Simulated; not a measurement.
TiGa₂ in space group Fddd (No. 70; Ga on 16f, Ti on 8b), PBE (plane waves, PAW), all energies at zero smearing, with the estimated change up to a 700 eV cutoff added, with one set of potentials and settings (totals compare only within such a set). Cell of 6 atoms (4 Ga, 2 Ti): -20132.777 eV.

```tsv
element	reference phase	E (eV/atom)
Ga	Cmce, 4 atoms in the cell	-3783.0259
Ti	P6/mmm, 3 atoms in the cell	-2499.6763
```

Formation energy per atom, worked out: (-20132.777 − 4×(-3783.0259) − 2×(-2499.6763))/6 = -0.220 eV/atom (-21 kJ per mol of atoms), at 0 K, without zero-point energy or fitted corrections.

The start of the workflow was typed in or built on a structure type; neither database checked (COD, Materials Project) lists it. Its standing as an ambient phase is unchecked. The PBE relaxation kept the symmetry of its start; its stability against distortions is not shown here. The run is not spin-polarised. The references are the lowest solids computed at this level, not always the standard phases.

Potentials: the earlier of the program's two PAW sets.
